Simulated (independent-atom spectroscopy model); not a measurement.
Computed as the mass-weighted sum of elemental attenuation coefficients from the Elam tables. Densities come from database cells, mostly DFT-relaxed, and some compounds are hypothetical. Photon energy 8.048 keV.

Task: Order these materials by μ/ρ (cm²/g), smallest first.
A. YNiO₃ (6.185 g/cm³)
B. La₂Br₅ (5.001 g/cm³)
C. CeInPd (8.715 g/cm³)
D. Lu₃BiRu₄O₁₄ (8.594 g/cm³)

Result: A (73.67), D (147.4), B (194.8), C (275.7).
